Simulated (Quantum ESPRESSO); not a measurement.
**Quadrupole interaction in LiH$_{3}$O$_{2}$**

```yaml
crystal:
  lattice:
    - [3.12793, 0.00000, 0.00000]
    - [-1.26002, 5.35483, 0.00000]
    - [-1.29856, -0.91227, 5.27533]
  atoms:
    - { symbol: Li, position: [0.00095, 0.15220, 0.34618] }
    - { symbol: Li, position: [0.99905, 0.84780, 0.65382] }
    - { symbol: H, position: [0.64021, 0.48215, 0.24466] }
    - { symbol: H, position: [0.35979, 0.51785, 0.75534] }
    - { symbol: H, position: [0.35770, 0.25587, 0.01683] }
    - { symbol: H, position: [0.64230, 0.74413, 0.98317] }
    - { symbol: H, position: [0.18257, 0.76427, 0.26860] }
    - { symbol: H, position: [0.81743, 0.23573, 0.73140] }
    - { symbol: O, position: [0.49881, 0.29363, 0.20565] }
    - { symbol: O, position: [0.50119, 0.70637, 0.79435] }
    - { symbol: O, position: [0.89132, 0.78508, 0.28665] }
    - { symbol: O, position: [0.10868, 0.21492, 0.71335] }
```
The geometry is a computed Materials Project entry, not a measured one. It is LiH3O2 in P-1; whether this form has been observed was not checked. Stability against distortions was not tested. Forces on the atoms reach 0.30 eV/Å at this level.

Computed: field gradients by PBE PAW (JTH datasets; density from pw.x of a modified build of Quantum ESPRESSO, gradients reconstructed from it by a script), 30 Ha, k-mesh 8×4×4 through Γ.

```
site               site symmetry  Vzz (10²¹ V/m²)   η_Q       ∣C_Q∣ (MHz)
-----------------  -------------  ---------------  ----  ----------------
Li (atoms 1, 2)                1        under 0.2     –  under 0.19 (⁷Li)
H1 (atoms 3, 4)                1             2.52  0.12         0.17 (²H)
H2 (atoms 5, 6)                1             2.52  0.12         0.17 (²H)
H3 (atoms 7, 8)                1             4.27  0.01         0.30 (²H)
O1 (atoms 9, 10)               1           -10.88  0.85        6.73 (¹⁷O)
O2 (atoms 11, 12)              1            12.48  0.02        7.73 (¹⁷O)
```

Quadrupole moments taken as inputs (sizes, barn, from the tables of PySCF and pymatgen): ⁷Li 0.0401, ²H 0.00286, ¹⁷O 0.0256.

Convention: |Vzz| is the largest principal value, η_Q = (Vxx − Vyy)/Vzz, |C_Q| = |eQVzz/h|. Cores are frozen. Against all-electron runs on small test molecules, this scheme's |Vzz| missed by −3 to +1 % on H, −2 to +6 % on O.
